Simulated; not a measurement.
AlN (rock salt, Fm-3m), a = 4.045 Å, b = 4.045 Å, c = 4.045 Å, α = 90.00°, β = 90.00°, γ = 90.00°; the cell used has 2 atoms.

This is the PBEsol-relaxed structure.

Task: All from the unnamed program at the PBEsol level (PAW), unless another level is named. Predict the formation energy from the elements (no fitted shifts).

Result: -131 kJ/mol of atoms.

Task: What about the hole effective mass, band 2 of 3 at the edge?

Result: 0.91 along [100], 0.91 along [110], 2.1 along [111] (mₑ).

Task: Predict the weight of the valence-edge state by species (Voronoi cells).

Result: N 90 %, Al 10 %.

This is a known high-pressure phase of the composition, computed here at zero pressure and temperature. The PBEsol relaxation kept the symmetry of its start; phonons on a q-mesh show no instability. The references are the lowest solids computed at this level, not always the standard phases (solids in place of the gases).

Potentials: the later of the program's two PAW sets.

Edges and masses are those of Kohn–Sham bands, whose gap is no quasiparticle gap.
